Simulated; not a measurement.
SiS2 in space group I-42d (No. 122; Si on 4a, S on 8d) at seven volumes, the unnamed program at the PBE level (PAW), shape and atoms relaxed at each. One row is withheld.

```tsv
V (Å³/atom)	P (GPa)
21.119	2.72
21.815	1.66
22.511	0.76
23.207	0.00
23.903	-0.65
24.600	?
25.296	-1.70
```

### Question
Fit the shown pressures and predict the withheld one.

### Answer
P = (3/2)B₀(x^(7/2) − x^(5/2))[1 + (3/4)(B′ − 4)(x − 1)] with x = (V₀/V)^(2/3). Least squares on the six rows gives V₀ = 23.205 Å³/atom, B₀ = 23.6 GPa, B′ = 4.24. At V = 24.600, x = 0.9618 and P = -1.22 GPa. The run itself gave -1.21 GPa.

The first step of the workflow began from a Materials Project structure, measured or hypothetical; the Crystallography Open Database files this formula in space group No. 122, but the cells were not matched. Whether it is the stable phase at ambient conditions was not checked. The PBE relaxation kept the symmetry of its start; whether a distortion lowers the energy is not shown.

Potentials: the later of the program's two PAW sets.
